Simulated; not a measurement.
Task: AgPt (L1₀ or tetragonal B2, space group No. 123) is relaxed with PBEsol (plane waves, PAW). What lattice parameters of the conventional cell result?

Result: a = 2.747 Å, c = 4.169 Å.

Space group P4/mmm (L1₀ or tetragonal B2). The start of the workflow was typed in or built on a structure type; neither database checked (COD, Materials Project) lists it. Whether it is the stable phase at ambient conditions was not checked. Symmetry was held in the PBEsol relaxation; its stability against distortions is not shown here. The run is not spin-polarised. Axis ratios of metals converge slowly with the k-mesh, so a and c are less sure than the volume. Scalar-relativistic: spin–orbit coupling is off unless named, which matters more the heavier the elements.

Potentials: the earlier of the program's two PAW sets. The files were generated under PBE; for other functionals the program regenerates the frozen cores, and for LDA and PBEsol the local potential too.
